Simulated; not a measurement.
Be$_{2}$C:
```yaml
crystal:
  lattice:
    - [0.00000, 2.16050, 2.16050]
    - [2.16050, 0.00000, 2.16050]
    - [2.16050, 2.16050, 0.00000]
  atoms:
    - { symbol: Be, position: [0.75000, 0.75000, 0.75000] }
    - { symbol: Be, position: [0.25000, 0.25000, 0.25000] }
    - { symbol: C, position: [0.00000, 0.00000, 0.00000] }
```

Tensor components refer to the Cartesian frame of this cell.

Question: Give the high-frequency dielectric tensor and the Born effective charge tensors of the independent atoms from DFPT, r²SCAN in a plane-wave PAW code.

Answer: 
ε∞:
```
6.57  0.00  0.00
0.00  6.57  0.00
0.00  0.00  6.57
```
Z* of atom 1 (Be), rows: field, columns: displacement, in e:
```
1.56  0.00  0.00
0.00  1.56  0.00
0.00  0.00  1.56
```
Z* of atom 3 (C), rows: field, columns: displacement, in e:
```
-3.11   0.00   0.00
 0.00  -3.11   0.00
 0.00   0.00  -3.11
```

Space group Fm-3m (fluorite or antifluorite type). Symmetry was held in the r²SCAN relaxation; phonons on a q-mesh show no instability.

Potentials: the later of the program's two PAW sets.
